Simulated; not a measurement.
**What holds solid C6H12N3PS together**

The calculation used DFT PBE+D3(BJ), scalar-relativistic, plane waves, PAW.

Settings: cutoff 420 eV, Γ-centred mesh 6×6×6 on the computed 23-atom cell, Gaussian smearing of 0.02 eV; no spin polarisation.

Relaxed primitive cell: a = 6.02 Å, b = 6.02 Å, c = 6.02 Å, α = 101.02°, β = 101.02°, γ = 101.02°.

The relaxed cell holds 1 C6H12N3PS at 203.9 Å³ each. Per molecule the crystal lies 1.2609 eV below the molecule frozen in its crystal shape, and that shape lies 0.0209 eV above the relaxed free molecule.

Q: Put the lattice energy together, estimate the enthalpy of sublimation and the cohesive energy density, and say what binds the crystal.

A: E_latt = −1.2609 + 0.0209 = -1.2400 eV = -119.6 kJ/mol: the molecule pays 1.7 % of its binding as strain. For rigid molecules with classical lattice modes the gas has 3 RT of translation and rotation plus RT of pV, the crystal 6 RT in its lattice modes, so ΔH_sub ≈ −E_latt − 2RT = 119.6 − 5.0 = 114.6 kJ/mol at 298 K (a solid that melts lower is measured colder, with a smaller RT term). The cohesive energy density is −E_latt per molar volume, 119.6 kJ/mol / 122.8 cm³/mol = 974 MPa, and its root, 31 MPa^½, is the solid's counterpart of a solubility parameter (the liquid's is smaller). The D3 term adds -1.017 eV between molecules, 81 % of the binding at this geometry. The share depends on the functional that the correction is paired with. The Kohn–Sham gap is 3.98 eV in the free molecule, 3.93 eV in the molecule frozen in its crystal shape and 4.18 eV on the crystal's mesh. From the frozen molecule to the crystal it shows a widening: neighbours confine or shift the frontier levels, and the free molecule's lowest empty level can be a diffuse one.

Quantum lattice modes, thermal expansion and changes of the internal vibrations are left out, each worth up to a few kJ/mol.

Cost: 3 runs of about 4.4 core-minutes in all, on Arm Neoverse V2 (shared hosts).